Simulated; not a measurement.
Zr2F2N:
```xyz
5
Lattice="3.1284 0.0000 0.0000 -1.5642 2.7093 0.0000 0.0000 0.0000 37.0000" Properties=species:S:1:pos:R:3 pbc="T T F"
F      0.0000     0.0000    15.7654
Zr     1.5642     0.9031    17.1440
N      0.0000     0.0000    18.5000
Zr     0.0000     1.8062    19.8560
F      0.0000     0.0000    21.2346
```
The run is spin-polarised, in the one order tried: ferromagnetic.
The layer is periodic in x and y and isolated along z.

Relaxed with r²SCAN+D4.

### Question
All from the unnamed program at the r²SCAN+D4 level (PAW), unless another level is named. Give the net moment.

### Answer
0.15 μB per atom.

### Question
Give the Bader charges.

### Answer
F -0.79, Zr +1.71, N -1.83 e.

Space group P-3m1 (M2XT2 MXene (hcp sites)-type). The layer was typed in or built on a layer type; whether it exists free-standing was not checked. Symmetry was held in the r²SCAN+D4 relaxation; whether a distortion lowers the energy is not shown. The final state is ferromagnetic, the only order run, not a proven ground state. Other orbital occupations within this spin state were not tried. No Hubbard U is applied.

Potentials: the later of the program's two PAW sets.
